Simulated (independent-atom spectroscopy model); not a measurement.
Data sheet for Sr₃Ta₂ZnO₉ from an independent-atom model

Density 6.897 g/cm³ (from a DFT-relaxed cell); formula mass 834 g/mol; mass fractions Sr 31.5 %, Ta 43.4 %, Zn 7.8 %, O 17.3 %.

**X-ray fluorescence.** Calculated with the Sherman equation for a thick sample under monochromatic light: primary fluorescence only, ideal detector. Only a fixed set of main lines is modelled (Kα, Kβ; from Sc Lℓ, Lη, Lα, Lβ1-4,6,15, Lγ1-3; from Gd Mα and Mβ, which are rough), and Siegbahn partners within 80 eV are merged at their weighted mean. Lines under 1 keV or 0.3 % are left out.

Conditions: 15 keV photons, incidence 45°, take-off 45° from the surface.

| energy (keV) | assignment | relative intensity | depth (μm) |
| --- | --- | --- | --- |
| 1.709 | Ta Mα1,2 | 2.3 | 0.76 |
| 1.766 | Ta Mβ | 0.63 | 0.60 |
| 7.173 | Ta Lℓ | 3.7 | 4.6 |
| 8.140 | Ta Lα1,2 | 100.0 | 5.7 |
| 8.428 | Ta Lη | 1.7 | 6.0 |
| 8.631 | Zn Kα1,2 | 51.5 | 6.2 |
| 9.213 | Ta Lβ4 | 10.6 | 6.8 |
| 9.316 | Ta Lβ6 | 1.3 | 6.9 |
| 9.343 | Ta Lβ1 | 75.5 | 7.0 |
| 9.488 | Ta Lβ3 | 14.0 | 7.1 |
| 9.572 | Zn Kβ1,3 | 8.1 | 7.2 |
| 9.651 | Ta Lβ2,15 | 22.4 | 7.3 |
| 10.895 | Ta Lγ1 | 11.1 | 5.5 |
| 11.251 | Ta Lγ2,3 | 4.5 | 5.0 |

The depth is the 1/e sampling depth of each line in this geometry.

**Photoelectron survey.** Simulated without chemical shifts from Dirac-Slater cross sections, dipole angular factors and TPP-2M paths; analyser transmission is flat. The TPP-2M gap parameter is set to 0, which shortens the paths if the solid is an insulator. Listed are full shells bound by more than 14 eV, with kinetic energy above 150 eV and area above 1 % of the strongest (a doublet is listed only if both partners pass the cuts on binding and kinetic energy, and then whole if its stronger partner passes 1 %); Auger lines and the 2s levels of N, O and F are left out, and shallow levels are bands in real solids.

Conditions: photon energy 1486.7 eV, 54.7° between source and analyser.

```tsv
binding energy (eV)	assignment	relative intensity
20.1	Sr 4p3/2	8.1
21.6	Sr 4p1/2	4.2
21.6	Ta 4f7/2	50.2
23.5	Ta 4f5/2	39.5
32.7	Ta 5p3/2	7.9
38.9	Sr 4s	4.6
42.2	Ta 5p1/2	3.6
69.7	Ta 5s	3.7
88.6	Zn 3p3/2	9.5
91.4	Zn 3p1/2	4.9
134.2	Sr 3d5/2	44.1
136.0	Sr 3d3/2	30.4
139.8	Zn 3s	5.2
226.4	Ta 4d5/2	86.9
237.9	Ta 4d3/2	59.7
270.0	Sr 3p3/2	60.3
280.3	Sr 3p1/2	30.9
358.7	Sr 3s	24.6
400.9	Ta 4p3/2	42.6
463.4	Ta 4p1/2	16.8
532.0	O 1s	100.0
563.4	Ta 4s	13.5
1021.8	Zn 2p3/2	43.2
1044.9	Zn 2p1/2	21.5
1196.2	Zn 2s	10.0
```

**Electron mean free paths.** Computed with TPP-2M (inelastic) and free-atom Dirac partial waves (elastic, transport); the effective attenuation length for overlayers is L = λ(1 − 0.738 ω) with albedo ω = λ/(λ + λ_tr). The TPP-2M gap parameter is set to 0, which shortens the paths if the solid is an insulator. Both formulas are extrapolated above 2 keV.

TPP-2M valence count per formula unit: 82; free-electron plasmon energy 23.7 eV.

```csv
energy (eV),inelastic λ (nm),elastic (nm),transport (nm),albedo,attenuation length (nm)
100,0.480,0.238,0.795,0.377,0.347
200,0.622,0.366,1.36,0.314,0.478
500,1.09,0.636,2.80,0.279,0.862
940,1.71,0.922,5.33,0.243,1.40
1200,2.05,1.07,7.08,0.225,1.71
3000,4.23,1.91,22.9,0.156,3.74
3140,4.39,1.97,24.4,0.152,3.90
10000,11.5,4.30,132,0.080,10.8
```

**Photon attenuation.** Calculated by the mixture rule from the Elam, Ravel and Sieber tables (narrow beam).

```csv
hν (keV),μ/ρ (cm²/g),half-value layer (mm),photo (%),coherent (%),incoherent (%)
7.49,135.1,0.00744,97.4,2.6,0.0
8.048,112.2,0.00896,97.0,2.9,0.1
17.7,69.54,0.0145,97.8,2.0,0.1
30,17.30,0.0581,95.3,4.1,0.6
50,4.416,0.228,90.0,7.3,2.7
100,2.195,0.458,90.0,4.7,5.3
200,0.4281,2.35,69.3,6.9,23.8
300,0.2033,4.94,48.8,6.8,44.3
449,0.1196,8.40,29.4,5.4,65.2
661.7,0.08348,12.0,16.8,3.6,79.6
```
